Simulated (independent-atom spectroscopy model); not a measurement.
**Electron backscattering and penetration of Cs₃CdBr₅**

Material: Cs₃CdBr₅, density 4.061 g/cm³ (from a DFT-relaxed cell). Simulated by single-scattering Monte Carlo in a thick homogeneous target (6000 tracks per energy, so values carry statistical noise): Dirac partial-wave elastic cross sections of free atoms and continuous slowing down by the Joy-Luo formula, without straggling or secondary electrons. Tracks are followed down to 3 % of the beam energy or 100 eV, whichever is larger.

Input settings:

```yaml
task: "sem"
elements: ["Cs", "Cd", "Br"]
counts: [3, 1, 5]
density: 4.061   # g/cm^3
beam_energy: [7, 15, 20]   # keV
tilt: 60   # deg
```

Beam tilt 60° from the normal.

| beam (keV) | backscatter coefficient | mean exit energy / beam energy | depth holding 99 % of tracks (nm) | median deposition depth (nm) | radius holding 90 % of exits (nm) |
| --- | --- | --- | --- | --- | --- |
| 7 | 0.56 | 0.79 | 390 | 100 | 240 |
| 15 | 0.56 | 0.81 | 1300 | 350 | 780 |
| 20 | 0.56 | 0.81 | 2200 | 570 | 1200 |

Run: 0.93 s of CPU time on 1 thread of Intel(R) Xeon(R) Processor @ 2.60GHz (shared host), peak memory 0.87 GiB.
